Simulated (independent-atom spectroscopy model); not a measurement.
Calculated for a thin film: kinematic factor at the mean atomic weight, Rutherford cross section in the laboratory frame with L'Ecuyer screening, area = atoms × cross section. Energy loss, isotope splitting and nuclear resonances are left out, resolution is ideal, and atoms about as light as the ion give no peak. Conditions: 2.3 MeV ⁴He ions, scattering angle 165°.

Q: Which composition gives this spectrum?

```tsv
energy (keV)	relative intensity
1278	3.2
1734	13.0
2106	100.0
```

In this model the signal per atom, relative to the largest, is 0.0316 for the peak at 1278, 0.130 for the peak at 1734, 1.00 for the peak at 2106.

A. HfAlFe
B. HfAl₆Fe₆
C. Hf₆Al₂Fe
D. HfAl₈Fe₄

A: A. Assignments: 1278 Al, 1734 Fe, 2106 Hf. Intensity over signal per atom gives Al 3.2/0.0316 ≈ 100, Fe 13.0/0.130 ≈ 100, Hf 100.0/1.00 ≈ 100, in the ratio 1 : 1 : 1.
